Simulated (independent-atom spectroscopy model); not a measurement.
**X-ray reflectivity of NiO / Si**

Model calculation of the specular X-ray reflectivity by Parratt recursion with Névot-Croce roughness and Henke factors; no beam divergence or background; θ is the grazing angle of incidence, not 2θ. Photon energy 8047.8 eV; layers from the top.

```tsv
layer	density (g/cm³)	thickness (nm)	roughness of its top (nm)
NiO	6.56	2.82	0.94
Si	2.33	substrate	0.14
```

(θ (°), log₁₀ R): (0.100, -0.01), (0.150, -0.01), (0.200, -0.03), (0.250, -0.49), (0.300, -0.82), (0.350, -1.04), (0.400, -1.23), (0.450, -1.40), (0.500, -1.55), (0.550, -1.70), (0.600, -1.84), (0.650, -1.98), (0.700, -2.12), (0.750, -2.26), (0.800, -2.40), (0.850, -2.54), (0.900, -2.69), (0.950, -2.84), (1.000, -2.99), (1.050, -3.15), (1.100, -3.31), (1.150, -3.48), (1.200, -3.64), (1.250, -3.81), (1.300, -3.97), (1.350, -4.11), (1.400, -4.23), (1.450, -4.33), (1.500, -4.41), (1.550, -4.46), (1.600, -4.50), (1.650, -4.52), (1.700, -4.55), (1.750, -4.57), (1.800, -4.60), (1.850, -4.63), (1.900, -4.66), (1.950, -4.70), (2.000, -4.73), (2.050, -4.77), (2.100, -4.82), (2.150, -4.86), (2.200, -4.90), (2.250, -4.95), (2.300, -4.99), (2.350, -5.04), (2.400, -5.08), (2.450, -5.12), (2.500, -5.17), (2.550, -5.21), (2.600, -5.25), (2.650, -5.29), (2.700, -5.32), (2.750, -5.36), (2.800, -5.40), (2.850, -5.43), (2.900, -5.47), (2.950, -5.50), (3.000, -5.54), (3.050, -5.57)

The reflectivity stays below one half from 0.25° on. Away from its ends the grid shows no minima deeper than 0.02 in log₁₀ R, and log₁₀ R is -5.6 at 3.05°.
